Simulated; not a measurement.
Crystals of one space group, with the same sites and like axis ratios (P-6m2), relaxed and computed with PBE in a plane-wave PAW code.

| crystal | a (Å) | V (Å³/atom) | B₀ by P(V) fit (GPa) | spin order and moments (μB) | ΔH_f (eV/atom) |
|---|---|---|---|---|---|
| FeSi | 2.736 | 11.36 | 179 | ferromagnetic; net 0.36 per atom; largest site about 0.8 | -0.33 |
| CoSi | 2.737 | 11.31 | 189 | moments vanished | -0.37 |
| ZrSi | 3.162 | 18.75 | 102 | not spin-polarised | -0.40 |
| NbSi | 3.039 | 16.21 | 160 | not spin-polarised | -0.33 |
| HfSi | 3.125 | 18.20 | 117 | not spin-polarised | -0.36 |
| TaSi | 3.046 | 16.09 | 176 | not spin-polarised | -0.28 |

Spin orders computed, not proven ground states: FeSi, P-6m2 (Fe on 1a, Si on 1f) ferromagnetic. Constructed cells (a structure type filled with these elements, in neither database checked): FeSi, P-6m2 (Fe on 1a, Si on 1f); CoSi, P-6m2 (Co on 1a, Si on 1f); ZrSi, P-6m2 (Zr on 1a, Si on 1f); NbSi, P-6m2 (Nb on 1a, Si on 1f); HfSi, P-6m2 (Hf on 1a, Si on 1f); TaSi, P-6m2 (Ta on 1a, Si on 1f). Began spin-polarised and lost the moments: CoSi, P-6m2 (Co on 1a, Si on 1f). All cells were relaxed under the symmetry of their starts (and spin orders); stability against distortions was not tested throughout. Rows with no word on spin ran without spin polarisation. Spin–orbit coupling is left out wherever it is not named.

Potentials: the later of the program's two PAW sets.

Formation energies count from the lowest solids of the elements computed at the same level, not from gases.
